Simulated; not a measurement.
Te₂W:
```
Te2W
1.0
    3.54375     0.00000     0.00000
   -1.77187     3.06898     0.00000
    0.00000     0.00000    14.29120
Te W
4 2
Direct
  0.33333   0.66667   0.37575
  0.66667   0.33333   0.62425
  0.66667   0.33333   0.87575
  0.33333   0.66667   0.12425
  0.33333   0.66667   0.75000
  0.66667   0.33333   0.25000
```

Relaxed with r²SCAN+D4. Independent-particle spectrum: no excitons, no local fields, no scissors shift; 0.1 eV broadening; ε₁ of the summed bands alone.

### Question
Tabulate the dielectric function from r²SCAN+D4 (plane waves, PAW).

### Answer


```tsv
E (eV)	ε₁ xx	ε₂ xx	ε₁ zz	ε₂ zz
0.0	17.23	0.00	10.77	0.00
0.4	17.68	0.00	10.86	0.00
0.8	19.46	0.00	11.17	0.00
1.2	24.26	5.37	11.79	0.01
1.6	21.59	7.40	13.20	0.18
2.0	19.26	13.94	15.00	1.55
2.4	15.16	18.84	15.35	6.86
2.8	13.47	13.55	10.79	5.86
3.2	5.33	20.27	12.33	4.71
3.6	8.64	13.65	14.95	5.32
4.0	4.11	20.36	14.86	8.70
4.4	-1.88	15.31	14.33	23.22
4.8	-3.48	11.99	3.42	14.38
5.2	-1.81	11.62	5.22	17.97
5.6	-3.78	10.72	-1.42	12.47
6.0	-5.32	7.70	-0.80	9.64
6.4	-4.03	4.56	1.25	7.75
6.8	-2.06	3.14	1.95	9.93
7.2	-0.55	4.18	0.41	12.23
7.6	-0.78	3.81	-3.22	9.35
8.0	0.23	3.82	-3.03	7.28
8.4	0.57	4.66	-1.44	7.28
8.8	0.21	5.59	-1.60	7.54
9.2	-1.12	5.40	-5.24	7.28
9.6	-1.76	5.90	-5.05	5.55
10.0	-2.40	4.67	-4.71	3.48
10.4	-3.19	3.70	-3.87	2.27
10.8	-2.38	2.51	-3.01	1.98
11.2	-1.99	2.18	-2.27	1.92
11.6	-1.80	2.34	-2.08	1.89
12.0	-1.77	2.04	-1.75	1.67
```

### Question
From ε at 1.3 eV (xx: 22.84 + 7.64i), find n, k, the normal reflectivity and the absorption coefficient.

### Answer
n = 4.84, k = 0.789, R = 44 %, α = 2kE/ħc = 100000 cm⁻¹.

With all bands, ε∞ without local fields is 17.4 (xx = yy), 10.9 (zz).

Space group P6_3/mmc. The first step of the workflow began from a Materials Project structure, measured or hypothetical; the Crystallography Open Database copy checked does not list it. COD files the formula under space group No. 31. Whether it is the stable phase at ambient conditions was not checked. Symmetry was held in the r²SCAN+D4 relaxation; whether a distortion lowers the energy is not shown. The run is not spin-polarised. Spin–orbit coupling is left out wherever it is not named.

Potentials: the later of the program's two PAW sets.
